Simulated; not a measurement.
An input:

Input:
```yaml
crystal:
  lattice:
    - [3.0803811547, 0.0, 0.0]
    - [-1.5401905774, 2.6676883333, 0.0]
    - [0.0, 0.0, 13.80785]
  atoms:
    - { symbol: Sn, position: [0.3333333333, 0.6666666667, 0.75] }
    - { symbol: Sn, position: [0.6666666667, 0.3333333333, 0.25] }
    - { symbol: Mo, position: [0.3333333333, 0.6666666667, 0.086] }
    - { symbol: Mo, position: [0.6666666667, 0.3333333333, 0.586] }
    - { symbol: Mo, position: [0.6666666667, 0.3333333333, 0.914] }
    - { symbol: Mo, position: [0.3333333333, 0.6666666667, 0.414] }
    - { symbol: C, position: [0.0, 0.0, 0.0] }
    - { symbol: C, position: [0.0, 0.0, 0.5] }
kpoints:
  mp_grid: { grid: [9, 9, 2] }
basis: { xc_grid: 2 }
hamiltonian:
  xc: pbesol
  pseudopotentials: { paw: { folder: ./paw }, kind: paw }
scf:
  occupations: { method: gaussian, width: 0.05 }
relax:
  f_tol: 0.02
  max_steps: 150
  cell: {}
output: { eigenvalues: true }
```

How many symmetry operations and irreducible k-points will the run report?

24 operations, 24 of 162 k-points.

With a cutoff of 420 eV, how many plane waves at Γ?

2207.

It took around 100 core-seconds (rough) on shared server cores.

Space group P6_3/mmc. The start of the workflow was typed in or built on a structure type; neither database checked (COD, Materials Project) lists it. Whether it is the stable phase at ambient conditions was not checked. The cell was relaxed with PBEsol under the symmetry of its start; its stability against distortions is not shown here. The run is not spin-polarised. Spin–orbit coupling is left out wherever it is not named.

Potentials: the earlier of the program's two PAW sets. The files were generated under PBE; for other functionals the program regenerates the frozen cores, and for LDA and PBEsol the local potential too.

The program is a plane-wave DFT code.
